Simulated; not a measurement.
Data:

ZnSe:
Space group Fm-3m (No. 225); a = 5.213 Å, b = 5.213 Å, c = 5.213 Å, α = 90.00°, β = 90.00°, γ = 90.00°

| atom | site | symmetry | x | y | z |
|---|---|---|---|---|---|
| Zn | 4a | m-3m | 0.0000 | 0.0000 | 0.0000 |
| Se | 4b | m-3m | 0.5000 | 0.5000 | 0.5000 |
(The calculation used a cell of 2 atoms; values per cell refer to that cell.)

This is the LDA-relaxed structure.

Q: All from DFT-LDA with PAW potentials, unless another level is named. Give the Hill bulk and shear moduli.

A: 89.6 and 42.7 GPa.

Q: Predict the elastic constants (relaxed ions, GPa).

A: C11 = 151, C12 = 59.0, C44 = 40.7.

Q: What about the highest zone-centre frequency?

A: 93 cm⁻¹.

This is a known high-pressure phase of the composition, computed here at zero pressure and temperature. The LDA relaxation kept the symmetry of its start; of distortions, only those at the zone centre were tested. As this level gives no gap, shear constants depend on the k-mesh and smearing (Fermi–Dirac, 0.1 eV here). As this level gives no gap, phonon frequencies hold no LO–TO term and depend on the k-mesh and smearing (Fermi–Dirac, 0.1 eV here).

Potentials: the earlier of the program's two PAW sets. The files were generated under PBE; for other functionals the program regenerates the frozen cores, and for LDA and PBEsol the local potential too.
